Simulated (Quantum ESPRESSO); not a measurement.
# Ti4NO6F: input and log of a self-consistent run

Computed values, not a measurement. The program is pw.x of Quantum ESPRESSO 7.5 (plane-wave density functional theory). The cell is made up: 12 atoms on a fluorite lattice, with randomly drawn elements, strain and displacements, not relaxed. PseudoDojo standard norm-conserving files (v0.5 for PBE, v0.4.1 for LDA and PBEsol) set the functional; there is no spin polarisation, spin-orbit coupling or dispersion term, and the masses in the input are unused placeholders.

Input:

```
&control calculation='scf', pseudo_dir='./dojo.nc.sr.pbe.v0_5.standard.upf', outdir='./o', disk_io='low', tprnfor=.true., tstress=.true. /
&system ibrav=0, nat=12, ntyp=4, nbnd=54, ecutwfc=84.00895049, nosym=.true., tot_charge=0,
 occupations='smearing', smearing='fd', degauss=0.0018374661
/
&electrons conv_thr=7.350e-09, electron_maxstep=60, /
ATOMIC_SPECIES
F 1.0 F.upf
N 1.0 N.upf
O 1.0 O.upf
Ti 1.0 Ti.upf
CELL_PARAMETERS angstrom
4.7871 -0.0056 -0.0068
-0.0057 4.762 0.0249
-0.0068 0.0249 4.8098
ATOMIC_POSITIONS angstrom
Ti 0.0034 0.0095 0.0014
Ti -0.0058 2.4386 2.4174
Ti 2.3282 0.0099 2.3443
Ti 2.3629 2.3383 -0.0337
N 1.2374 1.2101 1.2283
O 1.1544 1.2205 3.5997
O 1.2117 3.6407 1.2245
O 1.2494 3.5594 3.6691
O 3.6516 1.1358 1.2189
O 3.6633 1.2224 3.6034
F 3.5419 3.5602 1.1399
O 3.5479 3.6033 3.6221
K_POINTS automatic
5 5 5 1 1 1
```

The log is shortened where brackets say so; the opening notice, blank lines, dates and the lines on written files are dropped, and the path of the files is cut. It prints rydbergs, bohrs and kilobars, and counts compression as positive stress. With no partly filled state, the Fermi energy that it prints is only some level between the filled and the empty states on the mesh, and need not lie in the true gap.

```
     Program PWSCF v.7.5
     Parallel version (MPI & OpenMP), running on       4 processor cores
     Number of MPI processes:                 4
     Threads/MPI process:                     1
     [start-up lines left out]
     bravais-lattice index     =            0
     lattice parameter (alat)  =       9.0463  a.u.
     unit-cell volume          =     739.8987 (a.u.)^3
     number of atoms/cell      =           12
     number of atomic types    =            4
     number of electrons       =        96.00
     number of Kohn-Sham states=           54
     kinetic-energy cutoff     =      84.0090  Ry
     charge density cutoff     =     336.0358  Ry
     scf convergence threshold =      7.3E-09
     mixing beta               =       0.7000
     number of iterations used =            8  plain     mixing
     Exchange-correlation= PBE
                           (   1   4   3   4   0   0   0)
     [axes and pseudopotential details left out]
   Cartesian axes
     site n.     atom                  positions (alat units)
         1        Ti     tau(   1) = (   0.0007102   0.0019845   0.0002925  )
         2        Ti     tau(   2) = (  -0.0012116   0.5094098   0.5049813  )
         3        Ti     tau(   3) = (   0.4863479   0.0020681   0.4897111  )
         4        Ti     tau(   4) = (   0.4935965   0.4884577  -0.0070397  )
         5        N      tau(   5) = (   0.2584859   0.2527831   0.2565850  )
         6        O      tau(   6) = (   0.2411477   0.2549556   0.7519571  )
         7        O      tau(   7) = (   0.2531173   0.7605218   0.2557912  )
         8        O      tau(   8) = (   0.2609926   0.7435387   0.7664544  )
         9        O      tau(   9) = (   0.7627987   0.2372622   0.2546214  )
        10        O      tau(  10) = (   0.7652428   0.2553525   0.7527300  )
        11        F      tau(  11) = (   0.7398830   0.7437058   0.2381187  )
        12        O      tau(  12) = (   0.7411364   0.7527091   0.7566363  )
     number of k points=    63  Fermi-Dirac smearing, width (Ry)=  0.0018
                       cart. coord. in units 2pi/alat
        k(    1) = (   0.1002581   0.1001288   0.0991516), wk =   0.0320000
        k(    2) = (   0.1005397   0.0990883   0.2982138), wk =   0.0320000
     [further k points left out]
     Dense  grid:    77015 G-vectors     FFT dimensions: (  54,  54,  54)
     Estimated max dynamical RAM per process >     248.03 MB
     Estimated total dynamical RAM >     935.70 MB
     Initial potential from superposition of free atoms
     starting charge      95.9936, renormalised to      96.0000
     Starting wfcs are   72 randomized atomic wfcs
     total cpu time spent up to now is        4.8 secs
     per-process dynamical memory:   198.8 Mb
     Self-consistent Calculation
     iteration #  1     ecut=    84.01 Ry     beta= 0.70
     Davidson diagonalization with overlap
     ethr =  1.00E-02,  avg # of iterations =  2.0
     total cpu time spent up to now is       12.4 secs
     total energy              =    -740.92022284 Ry
     estimated scf accuracy    <       6.25543226 Ry
     iteration #  2     ecut=    84.01 Ry     beta= 0.70
     Davidson diagonalization with overlap
     ethr =  6.52E-03,  avg # of iterations =  8.3
     total cpu time spent up to now is       28.8 secs
     total energy              =    -733.13583161 Ry
     estimated scf accuracy    <      82.86555843 Ry
     iteration #  3     ecut=    84.01 Ry     beta= 0.70
     Davidson diagonalization with overlap
     ethr =  6.52E-03,  avg # of iterations =  6.3
     total cpu time spent up to now is       42.4 secs
     total energy              =    -744.44451656 Ry
     estimated scf accuracy    <       1.21409450 Ry
     iteration #  4     ecut=    84.01 Ry     beta= 0.70
     Davidson diagonalization with overlap
     ethr =  1.26E-03,  avg # of iterations =  4.8
     total cpu time spent up to now is       51.0 secs
     total energy              =    -744.48747751 Ry
     estimated scf accuracy    <       1.00807478 Ry
     iteration #  5     ecut=    84.01 Ry     beta= 0.70
     Davidson diagonalization with overlap
     ethr =  1.05E-03,  avg # of iterations =  1.8
     total cpu time spent up to now is       58.1 secs
     total energy              =    -744.30014671 Ry
     estimated scf accuracy    <       0.69949660 Ry
     [iterations 6 to 16 left out]
     iteration # 17     ecut=    84.01 Ry     beta= 0.70
     Davidson diagonalization with overlap
     ethr =  2.11E-09,  avg # of iterations =  5.8
     total cpu time spent up to now is      187.7 secs
     total energy              =    -744.39538031 Ry
     estimated scf accuracy    <       0.00000246 Ry
     iteration # 18     ecut=    84.01 Ry     beta= 0.70
     Davidson diagonalization with overlap
     ethr =  2.11E-09,  avg # of iterations =  4.6
     total cpu time spent up to now is      196.3 secs
     total energy              =    -744.39538058 Ry
     estimated scf accuracy    <       0.00000027 Ry
     iteration # 19     ecut=    84.01 Ry     beta= 0.70
     Davidson diagonalization with overlap
     ethr =  2.82E-10,  avg # of iterations =  7.0
     total cpu time spent up to now is      208.3 secs
     total energy              =    -744.39538070 Ry
     estimated scf accuracy    <       0.00000012 Ry
     iteration # 20     ecut=    84.01 Ry     beta= 0.70
     Davidson diagonalization with overlap
     ethr =  1.20E-10,  avg # of iterations =  2.6
     total cpu time spent up to now is      216.1 secs
     total energy              =    -744.39538069 Ry
     estimated scf accuracy    <       0.00000006 Ry
     iteration # 21     ecut=    84.01 Ry     beta= 0.70
     Davidson diagonalization with overlap
     ethr =  6.38E-11,  avg # of iterations =  5.4
     total cpu time spent up to now is      225.9 secs
     End of self-consistent calculation
          k = 0.1003 0.1001 0.0992 (  9627 PWs)   bands (ev):
   -45.1800 -45.0944 -44.9403 -44.8845 -21.6532 -21.4871 -21.4398 -21.3723
   -21.3404 -21.3261 -21.2568 -21.2120 -21.1762 -21.1330 -21.0903 -21.0021
   -12.9249  -6.6383  -5.3828  -5.2021  -5.0634  -4.9229  -3.9997   0.2131
     4.2132   4.2899   4.3315   6.0193   6.2089   6.2435   7.0079   7.1258
     7.4820   7.7652   8.0293   8.1415   9.2121   9.5179   9.5588  10.2353
    10.6906  10.8942  11.0414  11.2249  11.5191  12.3592  12.6277  12.7403
    13.9121  13.9838  14.3649  14.4269  14.5059  14.5568
     [levels at the other k points left out]
     the Fermi energy is    13.3392 ev
!    total energy              =    -744.39538069 Ry
     estimated scf accuracy    <          7.0E-09 Ry
     smearing contrib. (-TS)   =      -0.00000000 Ry
     internal energy E=F+TS    =    -744.39538069 Ry
     The total energy is F=E-TS. E is the sum of the following terms:
     one-electron contribution =    -177.28569133 Ry
     hartree contribution      =     145.42862506 Ry
     xc contribution           =    -137.53808120 Ry
     ewald contribution        =    -575.00023322 Ry
     convergence has been achieved in  21 iterations
     Forces acting on atoms (cartesian axes, Ry/au):
     atom    1 type  4   force =     0.06562560    0.09430287   -0.03940663
     atom    2 type  4   force =     0.06615780   -0.09726720    0.04760795
     atom    3 type  4   force =    -0.05810086    0.08889777    0.03414557
     atom    4 type  4   force =    -0.06085083   -0.09360084   -0.03078657
     atom    5 type  2   force =     0.00761155    0.03537490   -0.01810386
     atom    6 type  3   force =     0.03328576   -0.02150317    0.00298413
     atom    7 type  3   force =    -0.03016366   -0.02929272    0.01193899
     atom    8 type  3   force =    -0.03997931    0.01123414   -0.02040030
     atom    9 type  3   force =    -0.00403830    0.00663564   -0.00189944
     atom   10 type  3   force =    -0.04835933    0.01601725    0.01323870
     atom   11 type  1   force =     0.01671616   -0.01647590    0.02944657
     atom   12 type  3   force =     0.05209542    0.00567728   -0.02876511
     Total force =     0.267967     Total SCF correction =     0.000310
     Computing stress (Cartesian axis) and pressure
          total   stress  (Ry/bohr**3)                   (kbar)     P=      119.09
   0.00084878   0.00004940   0.00008770          124.86        7.27       12.90
   0.00004940   0.00097762  -0.00008920            7.27      143.81      -13.12
   0.00008770  -0.00008920   0.00060228           12.90      -13.12       88.60
     init_run     :      4.46s CPU      4.71s WALL (       1 calls)
     electrons    :    220.40s CPU    221.15s WALL (       1 calls)
     forces       :      1.76s CPU      1.77s WALL (       1 calls)
     stress       :      5.97s CPU      6.00s WALL (       1 calls)
     [timing details left out]
     PWSCF        :   3m52.74s CPU   3m53.82s WALL
     JOB DONE.
```

In other units: free energy -10128.015 eV for the cell, pressure 11.91 GPa, largest force component 2.501 eV/Å. A rerun of the same cell at another strain at a cutoff of 1437 eV and k mesh 7 x 7 x 7 moved values by no more than 0.002 eV in energy, 0.06 GPa in stress and 0.006 eV/Å in force.